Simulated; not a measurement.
SnGe (Pmma), relaxed with PBE (plane waves, PAW): a = 4.3692 Å, b = 4.4054 Å, c = 6.2622 Å, α = 90.00°, β = 90.00°, γ = 90.00°.

```
Item                  Value
--------------------  -----
ΔH_f (eV/atom)         0.06
B₀ by P(V) fit (GPa)   44.3
```

The same phase is relaxed and computed with PBEsol in the same code. What are the cell and these values now?

a = 4.2996 Å, b = 4.3297 Å, c = 6.1581 Å, α = 90.00°, β = 90.00°, γ = 90.00°.

- ΔH_f (eV/atom) = 0.08
- B₀ by P(V) fit (GPa) = 50.9

Typed or built starts, not in the databases checked: SnGe, Pmma (Ge on 2e, Sn on 2f). All cells were relaxed under the symmetry of their starts (and spin orders); stability against distortions was not tested throughout. Spin–orbit coupling is left out wherever it is not named.

Potentials: the earlier of the program's two PAW sets. The files were generated under PBE; for other functionals the program regenerates the frozen cores, and for LDA and PBEsol the local potential too.

The program is a plane-wave DFT code.

Formation energies count from the lowest solids of the elements computed at the same level, not from gases. For tin this is the diamond-type α phase under PBE but the β phase (I4₁/amd) under PBEsol, so the two ΔH_f values differ in their reference too; germanium is diamond-type in both.
